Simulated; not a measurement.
One crystal and one scan (energy against volume) at two levels, PBE (plane waves to 420 eV, PAW, scalar-relativistic) and PBEsol (plane waves to 420 eV, PAW, scalar-relativistic), each from its own relaxed cell and on its own mesh. The cell shown is that of PBE.

AlB₂ (space group P6/mmm)

```
AlB2
1.0
    3.00770     0.00000     0.00000
   -1.50385     2.60475     0.00000
    0.00000     0.00000     3.28931
Al B
1 2
Cartesian
  0.00000   0.00000   0.00000
  1.50385   0.86825   1.64466
  0.00000   1.73650   1.64466
```

The volume is varied about the relaxed value V₀ at fixed cell shape. Symmetry pins the atoms to their sites.

E stands for the smeared free energy. AlB2 was relaxed with its symmetry unable to fall. The PAW data are the program's earlier set. With the shape held, the modulus is that of even scaling; a crystal free to change shape is softer. Percentages come from the unrounded values. Both scans cover V/V₀ from 0.940 to 1.060.

Results of PBE:

```
Property                                                                     Value
---------------------------------------------------------------------------  -----
Lattice constant a (Å)                                                       3.008
Lattice constant c (Å)                                                       3.289
Relaxed volume (Å³/atom)                                                      8.59
Pressure at the smallest volume (GPa)                                         13.2
Bulk modulus at fixed cell shape B₀ (third-order Birch-Murnaghan fit) (GPa)  190.0
Pressure for 5 % compression (fit) (GPa)                                      10.7
```

Question: Estimate the PBEsol values.

Answer: 
```
quantity                                                                     PBEsol     PBE − PBEsol
---------------------------------------------------------------------------  ------  ---------------
Lattice constant a (Å)                                                        2.998  +0.010 (+0.3 %)
Lattice constant c (Å)                                                        3.264  +0.025 (+0.8 %)
Relaxed volume (Å³/atom)                                                       8.47   +0.12 (+1.5 %)
Pressure at the smallest volume (GPa)                                          13.6      -0.4 (-3 %)
Bulk modulus at fixed cell shape B₀ (third-order Birch-Murnaghan fit) (GPa)   195.9    -5.9 (-3.0 %)
Pressure for 5 % compression (fit) (GPa)                                       11.1      -0.4 (-3 %)
```

PBE gives the higher value for: lattice constant a; lattice constant c; relaxed volume. PBE gives the lower value for: pressure at the smallest volume; bulk modulus at fixed cell shape B₀; pressure for 5 % compression.

(A scan under strain: stresses follow from slopes of the energy per volume, elastic moduli from its curvatures.)
